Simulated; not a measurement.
Property card for SiS2

SiS2:
```yaml
crystal:
  lattice:
    - [-2.87393, 4.32516, 2.75365]
    - [2.87393, -4.32516, 2.75365]
    - [2.87393, 4.32516, -2.75365]
  atoms:
    - { symbol: S, position: [0.87252, 0.79265, 0.66517] }
    - { symbol: S, position: [0.37252, 0.70735, 0.07987] }
    - { symbol: S, position: [0.62748, 0.29265, 0.92013] }
    - { symbol: S, position: [0.12748, 0.20735, 0.33483] }
    - { symbol: Si, position: [0.75000, 0.75000, 0.00000] }
    - { symbol: Si, position: [0.25000, 0.25000, 0.00000] }
```

Space group Ibam (No. 72); conventional cell a = 5.748 Å, b = 8.650 Å, c = 5.507 Å, α = 90.00°, β = 90.00°, γ = 90.00°.

Method: LDA (plane waves, PAW). The cell and atoms are relaxed at this level. Other levels are named where they apply.

Cell and energy:

```yaml
volume_per_atom: 22.82 Å³
density: 2.24 g/cm³
Formation energy from the elements (no fitted shifts): -0.65 eV/atom
```

Electronic structure:

```yaml
band_gap: 2.46 eV (indirect)
valence_band_maximum: off the standard path, at k = (0.312, -0.312, -0.323) in fractions of the reciprocal vectors
conduction_band_minimum: at X (k = 0.500, 0.500, 0.500 in fractions of the reciprocal vectors)
smallest_direct_gap_on_the_standard_path: 2.58 eV
electron_effective_mass: 0.48, 0.66, 3.7 mₑ (principal values)
hole_effective_mass: 1.1, 1.4, 1.9 mₑ (principal values)
```

Mechanics:

```yaml
Bulk modulus (Birch–Murnaghan fit): 116 kbar
Pressure derivative B′: 11.5
```

Dielectric response:

```yaml
Electronic dielectric constant ε∞ (DFPT): 3.98 (xx), 4.34 (yy), 5.81 (zz)
Static dielectric constant ε0 (ions relaxed, cell fixed): 4.35 (xx), 4.77 (yy), 8.96 (zz)
Born charges (a third of the trace): S -1.25, Si +2.50 e
```

Phonons:

```yaml
Highest zone-centre frequency (without LO–TO term): 613 cm^-1
zone_centre_stability: no imaginary mode at Γ
dynamical_stability_on_the_path: stable (no imaginary branch)
zero_point_energy: 55.0 meV/atom
Vibrational entropy at 300 K: 26.2 J/(K·mol of atoms)
```

Symmetry was held in the LDA relaxation. A crystal of weakly bound chains computed without a dispersion correction: the cell and the soft elastic constants depend strongly on that. The references are the lowest solids computed at this level, not always the standard phases.

Potentials: the later of the program's two PAW sets.
